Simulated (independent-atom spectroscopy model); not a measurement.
Model calculation of the angle-resolved photoelectron peak ratio of a uniform film on a substrate, with effective attenuation lengths from TPP-2M inelastic mean free paths (nominal band gaps) corrected for elastic scattering by the single-scattering albedo, Dirac-Hartree-Slater cross sections, magic-angle geometry in the dipole approximation. Angles are from the surface normal. Film In (6.87 g/cm³) on SiC (3.21 g/cm³), photon energy 1486.7 eV, peaks In 3d5/2 (film) and C 1s (substrate).

Attenuation lengths: 2.01 nm for the film peak in the film, 2.27 nm for the substrate peak in the film and 2.32 nm in the substrate.

**Question.** The model is R = R∞·[1 − exp(−d/(L_f cos θ))]/exp(−d/(L_s cos θ)), with L_f and L_s the lengths of the film and substrate peaks in the film, and R∞ = 8.554 the ratio of the two bulk signals. How thick is the film?

| emission angle (°) | film/substrate ratio |
| --- | --- |
| 0 | 55.5 |
| 10 | 57.4 |
| 20 | 64.0 |
| 30 | 78.0 |
| 40 | 108 |
| 45 | 135 |
| 50 | 181 |
| 55 | 266 |

**Answer.** d = 4.5 nm. At normal emission 1 − exp(−d/L_f) = 0.893 and exp(−d/L_s) = 0.138, which gives R ≈ 55.5.
